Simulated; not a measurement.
GaRu3C:
```cif
data_CGaRu3
_chemical_formula_sum 'Ga1 Ru3 C1'
_space_group_name_H-M_alt 'Pm-3m'
_space_group_IT_number 221
_space_group_name_Hall '-P 4 2 3'
_cell_length_a 3.97778
_cell_length_b 3.97778
_cell_length_c 3.97778
_cell_angle_alpha 90.000
_cell_angle_beta 90.000
_cell_angle_gamma 90.000
loop_
_atom_site_label
_atom_site_type_symbol
_atom_site_symmetry_multiplicity
_atom_site_Wyckoff_symbol
_atom_site_fract_x
_atom_site_fract_y
_atom_site_fract_z
_atom_site_occupancy
Ga1 Ga 1 a 0.00000 0.00000 0.00000 1
Ru1 Ru 3 c 0.00000 0.50000 0.50000 1
C1 C 1 b 0.50000 0.50000 0.50000 1
```

Relaxed with PBEsol.

### Question
Which orbitals make up the states near the Fermi level in DFT-PBEsol with PAW potentials?

### Answer
Within 0.5 eV of the Fermi level: Ru 4d 93 %. Projections are on Löwdin-orthogonalised atomic valence shells; empty p or d shells of many metals are not among them.

### Question
Tabulate the density of states.

### Answer
States/eV per cell of 5 atoms, in 0.25 eV bins, energy from the Fermi level.

| E (eV) | total | Ru 4d | C 2p | Ga 4p |
|---|---|---|---|---|
| -7.85 | 2.53 | 0.75 | 0.70 | 0.07 |
| -7.60 | 4.34 | 1.16 | 1.34 | 0.17 |
| -7.35 | 1.75 | 0.68 | 0.47 | 0.05 |
| -7.10 | 1.93 | 0.87 | 0.43 | 0.03 |
| -6.85 | 2.75 | 1.21 | 0.60 | 0.04 |
| -6.60 | 2.62 | 1.22 | 0.78 | 0.04 |
| -6.35 | 1.86 | 0.88 | 0.72 | 0.04 |
| -6.10 | 1.69 | 0.81 | 0.68 | 0.04 |
| -5.85 | 1.91 | 0.97 | 0.74 | 0.04 |
| -5.60 | 2.36 | 1.29 | 0.85 | 0.05 |
| -5.35 | 2.30 | 1.32 | 0.71 | 0.11 |
| -5.10 | 1.87 | 1.18 | 0.54 | 0.05 |
| -4.85 | 2.61 | 1.73 | 0.52 | 0.18 |
| -4.60 | 1.72 | 1.12 | 0.15 | 0.29 |
| -4.35 | 2.88 | 1.81 | 0.11 | 0.65 |
| -4.10 | 3.31 | 2.24 | 0.14 | 0.65 |
| -3.85 | 6.94 | 5.08 | 0.18 | 1.28 |
| -3.60 | 6.90 | 4.98 | 0.47 | 1.12 |
| -3.35 | 4.17 | 2.99 | 0.37 | 0.61 |
| -3.10 | 3.74 | 2.79 | 0.34 | 0.44 |
| -2.85 | 3.47 | 2.89 | 0.13 | 0.32 |
| -2.60 | 5.33 | 4.92 | 0.03 | 0.27 |
| -2.35 | 1.56 | 1.38 | 0.01 | 0.13 |
| -2.10 | 3.00 | 2.80 | 0.06 | 0.07 |
| -1.85 | 5.42 | 4.88 | 0.13 | 0.22 |
| -1.60 | 5.61 | 4.72 | 0.20 | 0.39 |
| -1.35 | 4.27 | 3.50 | 0.24 | 0.25 |
| -1.10 | 4.99 | 4.48 | 0.12 | 0.18 |
| -0.85 | 3.66 | 3.35 | 0.05 | 0.09 |
| -0.60 | 5.00 | 4.68 | 0.05 | 0.07 |
| -0.35 | 5.88 | 5.55 | 0.10 | 0.05 |
| -0.10 | 6.40 | 5.99 | 0.07 | 0.07 |
| 0.15 | 2.93 | 2.58 | 0.03 | 0.07 |
| 0.40 | 1.47 | 1.38 | 0.02 | 0.02 |
| 0.65 | 1.58 | 1.52 | 0.02 | 0.02 |
| 0.90 | 2.31 | 2.24 | 0.03 | 0.02 |
| 1.15 | 2.29 | 2.23 | 0.03 | 0.01 |
| 1.40 | 1.23 | 1.15 | 0.01 | 0.06 |
| 1.65 | 3.86 | 2.55 | 0.58 | 0.41 |
| 1.90 | 4.25 | 2.62 | 0.63 | 0.51 |
| 2.15 | 4.49 | 2.63 | 0.49 | 0.77 |
| 2.40 | 2.80 | 1.38 | 0.41 | 0.44 |
| 2.65 | 2.50 | 1.09 | 0.45 | 0.34 |
| 2.90 | 2.82 | 1.14 | 0.62 | 0.34 |
| 3.15 | 2.06 | 0.80 | 0.52 | 0.32 |
| 3.40 | 1.38 | 0.49 | 0.31 | 0.32 |
| 3.65 | 0.58 | 0.15 | 0.09 | 0.26 |
| 3.90 | 1.10 | 0.31 | 0.19 | 0.41 |
| 4.15 | 1.82 | 0.52 | 0.32 | 0.68 |
| 4.40 | 1.84 | 0.50 | 0.28 | 0.76 |
| 4.65 | 1.40 | 0.36 | 0.18 | 0.59 |

The start of the workflow was typed in or built on a structure type; neither database checked (COD, Materials Project) lists it. Whether it is the stable phase at ambient conditions was not checked. Symmetry was held in the PBEsol relaxation; phonons show weakly imaginary modes. The run is not spin-polarised. Scalar-relativistic: spin–orbit coupling is off unless named, which matters more the heavier the elements.

Potentials: the earlier of the program's two PAW sets. The files were generated under PBE; for other functionals the program regenerates the frozen cores, and for LDA and PBEsol the local potential too.
